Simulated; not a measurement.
**Question.** Ge2Pt in space group Pnnm (No. 58; Ge on 4g, Pt on 2a) is relaxed with plane-wave PAW PBE. What lattice parameters of the conventional cell result?

**Answer.** a = 5.829 Å, b = 6.279 Å, c = 2.989 Å.

**Question.** Give the free coordinates with the occupied sites.

**Answer.** In one choice of origin and axes:

```json
[
 {"atom": "Ge", "site": "4g", "symmetry": "..m", "x": "0.1686", "y": "0.6278", "z": "0.0000"},
 {"atom": "Pt", "site": "2a", "symmetry": "..2/m", "x": "0.0000", "y": "0.0000", "z": "0.0000"}
]
```

**Question.** Is it a metal or does it have a gap at this level?

**Answer.** No gap at this level.

The first step of the workflow began from a Materials Project structure, measured or hypothetical; the Crystallography Open Database files this formula in space group No. 58, but the cells were not matched. Its standing as an ambient phase is unchecked. The cell was relaxed with PBE under the symmetry of its start; its stability against distortions is not shown here. No spin polarisation was allowed. Spin–orbit coupling is left out wherever it is not named.

Potentials: the later of the program's two PAW sets.
